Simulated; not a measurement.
ScAl₃:
```cif
data_Al3Sc
_chemical_formula_sum 'Sc1 Al3'
_space_group_name_H-M_alt 'Pm-3m'
_space_group_IT_number 221
_space_group_name_Hall '-P 4 2 3'
_cell_length_a 4.03111
_cell_length_b 4.03111
_cell_length_c 4.03111
_cell_angle_alpha 90.000
_cell_angle_beta 90.000
_cell_angle_gamma 90.000
loop_
_atom_site_label
_atom_site_type_symbol
_atom_site_symmetry_multiplicity
_atom_site_Wyckoff_symbol
_atom_site_fract_x
_atom_site_fract_y
_atom_site_fract_z
_atom_site_occupancy
Sc1 Sc 1 a 0.00000 0.00000 0.00000 1
Al1 Al 3 c 0.00000 0.50000 0.50000 1
```

Relaxed with LDA.

Decompose the optical modes at the zone centre into irreducible representations, and say which are infrared and Raman allowed.

Point group m-3m: Γ_opt = 2T1u + T2u. Infrared: T1u. Raman: none.

Assign frequencies (DFPT, the unnamed program at the LDA level (PAW)).

T1u 247, T2u 262, T1u 342 cm⁻¹.

The LDA relaxation kept the symmetry of its start. The run is not spin-polarised. As this level gives no gap, phonon frequencies hold no LO–TO term and depend on the k-mesh and smearing (Fermi–Dirac, 0.1 eV here).

Potentials: the earlier of the program's two PAW sets. The files were generated under PBE; for other functionals the program regenerates the frozen cores, and for LDA and PBEsol the local potential too.
